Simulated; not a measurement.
**Question.** ScF$_{3}$ (ReO3 type, Pm-3m) is relaxed with LDA (plane waves, PAW). What lattice parameters of the conventional cell result?

**Answer.** a = 3.973 Å.

**Question.** Is it a metal or does it have a gap at this level?

**Answer.** A gap of 6.36 eV, indirect.

The first step of the workflow began from a Materials Project structure, measured or hypothetical; the Crystallography Open Database files this formula in space group No. 221, but the cells were not matched. Whether it is the stable phase at ambient conditions was not checked. The cell was relaxed with LDA under the symmetry of its start; phonons on a q-mesh show weakly imaginary modes. No spin polarisation was allowed.

Potentials: the later of the program's two PAW sets.
